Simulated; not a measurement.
Ga2Cu:
```cif
data_CuGa2
_chemical_formula_sum 'Ga2 Cu1'
_space_group_name_H-M_alt 'P4/mmm'
_space_group_IT_number 123
_space_group_name_Hall '-P 4 2'
_cell_length_a 2.85646
_cell_length_b 2.85646
_cell_length_c 5.85254
_cell_angle_alpha 90.000
_cell_angle_beta 90.000
_cell_angle_gamma 90.000
loop_
_atom_site_label
_atom_site_type_symbol
_atom_site_symmetry_multiplicity
_atom_site_Wyckoff_symbol
_atom_site_fract_x
_atom_site_fract_y
_atom_site_fract_z
_atom_site_occupancy
Ga1 Ga 2 h 0.50000 0.50000 0.28378 1
Cu1 Cu 1 a 0.00000 0.00000 0.00000 1
```

Relaxed with PBE.

### Question
Which orbitals make up the states near the Fermi level in PBE in a plane-wave PAW code?

### Answer
Within 0.5 eV of the Fermi level: Ga 4p 63 %, Ga 4s 18 %, Cu 3d 11 %. Projections are on Löwdin-orthogonalised atomic valence shells; empty p or d shells of many metals are not among them.

### Question
Tabulate the density of states.

### Answer
States/eV per cell of 3 atoms, in 0.25 eV bins, energy from the Fermi level.

| E (eV) | total | Cu 3d | Ga 4p | Ga 4s |
|---|---|---|---|---|
| -7.85 | 0.68 | 0.03 | 0.25 | 0.33 |
| -7.60 | 0.74 | 0.04 | 0.27 | 0.37 |
| -7.35 | 0.85 | 0.05 | 0.29 | 0.45 |
| -7.10 | 0.93 | 0.08 | 0.30 | 0.50 |
| -6.85 | 0.93 | 0.11 | 0.29 | 0.47 |
| -6.60 | 0.86 | 0.13 | 0.28 | 0.41 |
| -6.35 | 0.84 | 0.16 | 0.27 | 0.37 |
| -6.10 | 0.89 | 0.22 | 0.27 | 0.37 |
| -5.85 | 1.01 | 0.33 | 0.28 | 0.36 |
| -5.60 | 1.14 | 0.47 | 0.29 | 0.33 |
| -5.35 | 1.18 | 0.57 | 0.29 | 0.26 |
| -5.10 | 0.89 | 0.40 | 0.28 | 0.15 |
| -4.85 | 0.95 | 0.46 | 0.30 | 0.13 |
| -4.60 | 1.10 | 0.60 | 0.32 | 0.11 |
| -4.35 | 1.77 | 1.18 | 0.41 | 0.10 |
| -4.10 | 4.85 | 4.07 | 0.62 | 0.08 |
| -3.85 | 6.90 | 5.91 | 0.84 | 0.04 |
| -3.60 | 5.62 | 5.03 | 0.46 | 0.07 |
| -3.35 | 10.94 | 10.22 | 0.48 | 0.17 |
| -3.10 | 4.59 | 3.87 | 0.48 | 0.18 |
| -2.85 | 1.80 | 1.10 | 0.47 | 0.18 |
| -2.60 | 1.45 | 0.69 | 0.52 | 0.19 |
| -2.35 | 1.62 | 0.73 | 0.62 | 0.19 |
| -2.10 | 1.55 | 0.59 | 0.69 | 0.16 |
| -1.85 | 1.57 | 0.50 | 0.79 | 0.16 |
| -1.60 | 1.31 | 0.33 | 0.73 | 0.16 |
| -1.35 | 1.28 | 0.24 | 0.77 | 0.17 |
| -1.10 | 1.16 | 0.19 | 0.74 | 0.15 |
| -0.85 | 1.00 | 0.14 | 0.66 | 0.12 |
| -0.60 | 0.94 | 0.12 | 0.62 | 0.12 |
| -0.35 | 0.88 | 0.11 | 0.58 | 0.13 |
| -0.10 | 0.83 | 0.10 | 0.53 | 0.14 |
| 0.15 | 0.87 | 0.09 | 0.54 | 0.17 |
| 0.40 | 0.94 | 0.09 | 0.56 | 0.21 |
| 0.65 | 0.76 | 0.07 | 0.42 | 0.21 |
| 0.90 | 0.71 | 0.06 | 0.40 | 0.19 |
| 1.15 | 0.85 | 0.07 | 0.46 | 0.24 |
| 1.40 | 0.96 | 0.07 | 0.53 | 0.26 |
| 1.65 | 1.21 | 0.08 | 0.67 | 0.33 |
| 1.90 | 1.02 | 0.06 | 0.59 | 0.27 |
| 2.15 | 1.10 | 0.06 | 0.64 | 0.25 |
| 2.40 | 1.17 | 0.05 | 0.66 | 0.24 |
| 2.65 | 1.16 | 0.04 | 0.63 | 0.24 |
| 2.90 | 1.22 | 0.04 | 0.65 | 0.23 |
| 3.15 | 1.21 | 0.03 | 0.65 | 0.22 |
| 3.40 | 1.24 | 0.03 | 0.67 | 0.21 |
| 3.65 | 1.23 | 0.02 | 0.65 | 0.20 |
| 3.90 | 1.23 | 0.02 | 0.66 | 0.19 |
| 4.15 | 1.28 | 0.02 | 0.70 | 0.19 |
| 4.40 | 1.32 | 0.02 | 0.70 | 0.18 |
| 4.65 | 1.35 | 0.02 | 0.71 | 0.17 |
| 4.90 | 1.32 | 0.01 | 0.71 | 0.15 |

The first step of the workflow began from a Materials Project structure, measured or hypothetical; the Crystallography Open Database files this formula in space group No. 123, but the cells were not matched. Whether it is the stable phase at ambient conditions was not checked. The cell was relaxed with PBE under the symmetry of its start; whether a distortion lowers the energy is not shown. The run is not spin-polarised. Scalar-relativistic: spin–orbit coupling is off unless named, which matters more the heavier the elements.

Potentials: the earlier of the program's two PAW sets.
